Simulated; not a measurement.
MoS2:
```xyz
3
Lattice="1.6011 0.9244 6.0937 -1.6011 0.9244 6.0937 0.0000 -1.8488 6.0937" Properties=species:S:1:pos:R:3 pbc="T T T"
Mo     0.0000     0.0000     0.0000
S      0.0000     0.0000     4.5366
S      0.0000     0.0000    13.7446
```

Relaxed with r²SCAN+D4. Special points in fractions of this cell's reciprocal vectors: Γ (0.000, 0.000, 0.000); T (0.500, 0.500, 0.500); H2 (0.818, 0.182, 0.500); H0 (0.500, -0.182, 0.182); L (0.500, 0.000, 0.000); S0 (0.341, -0.341, 0.000); S2 (0.659, 0.000, 0.341); F (0.500, 0.000, 0.500).

Task: List the band energies nearest the Fermi level at these points for plane-wave PAW r²SCAN+D4.

Result: In eV from the Fermi level; about four levels below and three above (degenerate sets whole), none deeper than 8.9 eV; points with the same levels are listed once.

| k | below | above |
|---|---|---|
| Γ | -1.02 -1.02 -0.34 -0.34 | 3.33 3.33 6.60 |
| T | -1.01 -1.01 -0.47 -0.47 -0.06 | 3.47 3.47 6.61 |
| H2 | -5.54 -4.65 -3.98 -3.47 | 0.28 0.60 0.93 |
| L | -4.43 -3.01 -1.93 -1.70 | 1.04 1.96 3.33 |
| S0 | -5.69 -4.51 -4.10 -3.50 | 0.31 0.73 0.78 |
| F | -4.34 -3.02 -2.27 -1.96 | 1.04 1.74 3.83 |

Space group R-3m. The workflow started from a Materials Project entry (that database holds measured and hypothetical structures alike); the Crystallography Open Database files this formula in space group No. 166, but the cells were not matched. It is not the phase usual at ambient conditions (space group No. 160, 194). Symmetry was held in the r²SCAN+D4 relaxation; whether a distortion lowers the energy is not shown. The run is not spin-polarised. Spin–orbit coupling is left out wherever it is not named.

Potentials: the later of the program's two PAW sets.
